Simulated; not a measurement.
Given:

CdS:
```cif
data_Cd2S2
_chemical_formula_sum 'Cd2 S2'
_space_group_name_H-M_alt 'P 1'
_space_group_IT_number 1
_cell_length_a 4.16414
_cell_length_b 4.16414
_cell_length_c 6.76581
_cell_angle_alpha 90.000
_cell_angle_beta 90.000
_cell_angle_gamma 120.000
loop_
_space_group_symop_operation_xyz
  'x, y, z'
loop_
_atom_site_label
_atom_site_type_symbol
_atom_site_fract_x
_atom_site_fract_y
_atom_site_fract_z
_atom_site_occupancy
Cd1 Cd 0.66667 0.33333 0.00108 1
Cd2 Cd 0.33333 0.66667 0.50108 1
S1 S 0.66667 0.33333 0.62412 1
S2 S 0.33333 0.66667 0.12412 1
```

This is the r²SCAN-relaxed structure.

All from DFT-r²SCAN with PAW potentials, unless another level is named. Estimate the electronic dielectric constant ε∞ (DFPT).

5.38 (xx = yy), 5.46 (zz).

What about the Bader charges?

Cd +0.95, S -0.95 e.

Space group P6_3mc (wurtzite). The cell was relaxed with r²SCAN under the symmetry of its start; phonons on a q-mesh show no instability. Scalar-relativistic: spin–orbit coupling is off unless named, which matters more the heavier the elements.

Potentials: the later of the program's two PAW sets.
